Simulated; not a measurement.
Here is an unrelaxed guess for MnMoN₂.

```cif
data_structure
_symmetry_space_group_name_H-M 'P 1'
_symmetry_Int_Tables_number 1
_cell_length_a 3.1799
_cell_length_b 3.1799
_cell_length_c 5.3821
_cell_angle_alpha 90.000
_cell_angle_beta 90.000
_cell_angle_gamma 120.000
_cell_volume 47.13
loop_
_atom_site_label
_atom_site_type_symbol
_atom_site_fract_x
_atom_site_fract_y
_atom_site_fract_z
_atom_site_occupancy
Mn1 Mn 0.00000 0.00000 0.00000 1
Mo1 Mo 0.00000 0.00000 0.50000 1
N1 N 0.33333 0.66667 0.23212 1
N2 N 0.66667 0.33333 0.76788 1
```

Theory: DFT PBE, scalar-relativistic, plane waves, PAW. Settings: cutoff 420 eV, Γ-centred mesh 6×6×4 on the computed 4-atom cell, Gaussian smearing of 0.10 eV; collinear spin from starting moments -4.0 1.0 0.0 0.0 μB.

Formation energies are uncorrected and refer to the elements' standard structures at the same level (N₂ as a molecule).

**Question.** What does a single point on this coarse mesh give?

**Answer.** The pressure is -35.4 GPa (the mean over three directions, positive in compression), the largest force is 1.17 eV/Å, and the energy is +0.09 eV/atom against the elements. The shortest distance is 2.22 Å.

**Question.** Is it a good guess?

**Answer.** A rough one: relaxing gains about 0.41 eV/atom (the start's value is from the coarse mesh, so the gain is rough) in 12 ionic steps and ends at −0.32 eV/atom on the finer mesh. The symmetry stays P-3m1 (No. 164). The volume per atom shrinks by 21.5 %, from 11.8 to 9.3 Å³. The shortest distance goes from 2.22 Å (Mn–N) to 2.04 Å (Mn–N). The ratio c/a of the conventional cell changes by a factor of 1.11. Conventional cell: a = 2.836 Å, c = 5.315 Å. 

The last run used collinear spin, an 18×18×10 mesh (in the run's order of axes) for its 4-atom cell and Gaussian smearing of 0.10 eV. Another magnetic order may lie lower. The relaxation can't lower the symmetry of the start, and the grade says only how near the guess is to its own end. A structure relaxed within its symmetry needn't be a true minimum.

Wall-clock times with 4 atoms in the input, where recorded: PBE single point, 3.4 s; PBE cell relaxation (2 runs), 15 to 94 s each. They ran on one thread of AMD EPYC 9R45 (Zen 5). Launch command: `dft run input.yaml --threads 1 --pin off --max-ram 2560MiB --backend cpu --events-out ev --progress --plain --runs-dir out`. The times give a sense of scale, and aren't a controlled comparison. The hosts were shared, and the program was a development build.
